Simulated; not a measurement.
The relaxed structure here is a generated cell of Zr: the first start was made by placing the elements on the sites of a structure type, and the end was not matched to a known phase here, so it may be hypothetical. Known forms of Zr include space group No. 194.

A relaxed structure of Zr. Space group I-43d (No. 220), AFLOW prototype A_cI16_220_c (as in Li). Calculation: r2SCAN (plane waves to 500 eV, PAW, scalar-relativistic).

```cif
data_Zr8
_chemical_formula_sum 'Zr8'
_space_group_name_H-M_alt 'P 1'
_space_group_IT_number 1
_cell_length_a 6.22955
_cell_length_b 6.22955
_cell_length_c 6.22955
_cell_angle_alpha 109.471
_cell_angle_beta 109.471
_cell_angle_gamma 109.471
loop_
_space_group_symop_operation_xyz
  'x, y, z'
loop_
_atom_site_label
_atom_site_type_symbol
_atom_site_fract_x
_atom_site_fract_y
_atom_site_fract_z
_atom_site_occupancy
Zr1 Zr 0.45991 0.45991 0.45991 1
Zr2 Zr 0.50000 0.00000 0.04009 1
Zr3 Zr 0.00000 0.04009 0.50000 1
Zr4 Zr 0.04009 0.50000 0.00000 1
Zr5 Zr 0.95991 0.95991 0.95991 1
Zr6 Zr 0.50000 0.00000 0.54009 1
Zr7 Zr 0.00000 0.54009 0.50000 1
Zr8 Zr 0.54009 0.50000 0.00000 1
```

```yaml
volume_per_atom: 23.26 Å³
band_gap: zero (metallic)
Density of states at the Fermi level: about 1.3 states/eV/atom (0.05 eV Fermi–Dirac broadening, 9×9×9 k-mesh)
shortest_distances: Zr–Zr 3.11 Å
k-mesh: 9×9×9
```

No spin polarisation in the result.

The run could not lose the symmetry of its start, so the end can be a saddle point.
